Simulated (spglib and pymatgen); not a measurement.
Space group Fm-3m (No. 225); a = 6.103 Å, b = 6.103 Å, c = 6.103 Å, α = 90.00°, β = 90.00°, γ = 90.00°

| atom | site | symmetry | x | y | z |
|---|---|---|---|---|---|
| La | 4a | m-3m | 0.0000 | 0.0000 | 0.0000 |
| Se | 4b | m-3m | 0.5000 | 0.5000 | 0.5000 |

All Se atoms are moved by 0.15 Å along [110], the rest is kept.

Which space group has the crystal after this change?

Orthorhombic, point group mm2 (order 4, from 48), Pearson symbol oI4. (No energy is implied.) Sites in one of the equivalent settings:

Space group Imm2 (No. 44); a = 4.3154 Å, b = 6.1029 Å, c = 4.3154 Å, α = 90.00°, β = 90.00°, γ = 90.00°

```tsv
atom	site	symmetry	x	y	z
La	2a	mm2	0.0000	0.0000	0.0000
Se	2b	mm2	0.0000	0.5000	0.0348
```

Structure: Materials Project mp-1161, relaxed with DFT. By spglib and pymatgen, symprec 0.01 Å.
